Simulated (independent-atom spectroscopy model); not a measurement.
Calculated: refractive index n = 1 − δ + i β from Henke atomic scattering factors, independent atoms; the tables cover 30 eV to 30 keV.

The intended calculation: K₃SnTe₃, density 3.582 g/cm³, photon energy 6403.8 eV.

Question: The run returned δ = 1.518e-02 and β = 2.484e-03. What was wrong with the input?

Answer: The density was typed in kg/m³, 1000 times too large, and δ and β scale with it. The sound input gives δ = 1.518e-05 and β = 2.484e-06. The typed input was:

```yaml
formula: K3SnTe3
density: 3582   # g/cm3
photon_energy: 6403.8   # eV
```
